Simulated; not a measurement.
Data:

Y2N:
```cif
data_NY2
_chemical_formula_sum 'Y2 N1'
_space_group_name_H-M_alt 'P 1'
_space_group_IT_number 1
_cell_length_a 3.49404
_cell_length_b 3.49404
_cell_length_c 4.77682
_cell_angle_alpha 90.000
_cell_angle_beta 90.000
_cell_angle_gamma 90.000
loop_
_space_group_symop_operation_xyz
  'x, y, z'
loop_
_atom_site_label
_atom_site_type_symbol
_atom_site_fract_x
_atom_site_fract_y
_atom_site_fract_z
_atom_site_occupancy
Y1 Y 0.00000 0.00000 0.00000 1
Y2 Y 0.50000 0.50000 0.50000 1
N1 N 0.50000 0.50000 0.00000 1
```

This is the PBE+D3(BJ)-relaxed structure.

### Question
All from plane-wave PAW PBE+D3(BJ), unless another level is named. Estimate the electronic character.

### Answer
metallic (no gap).

### Question
What about the density of states at the Fermi level?

### Answer
1.0 states/eV per atom (mean over ±0.08 eV).

### Question
What about the formation energy from the elements (no fitted shifts)?

### Answer
-1.07 eV/atom.

### Question
Give the gap with spin–orbit coupling.

### Answer
none (metallic).

Space group P4/mmm. The cell is a constructed one: a structure type filled with these elements; neither database checked (COD, Materials Project) lists it. Its standing as an ambient phase is unchecked. Symmetry was held in the PBE+D3(BJ) relaxation; its stability against distortions is not shown here. No spin polarisation was allowed. With an odd number of electrons in the cell and no spin polarisation, the count alone makes it a metal. The references are the lowest solids computed at this level, not always the standard phases (solids in place of the gases). Scalar-relativistic: spin–orbit coupling is off unless named, which matters more the heavier the elements.

Potentials: the later of the program's two PAW sets.
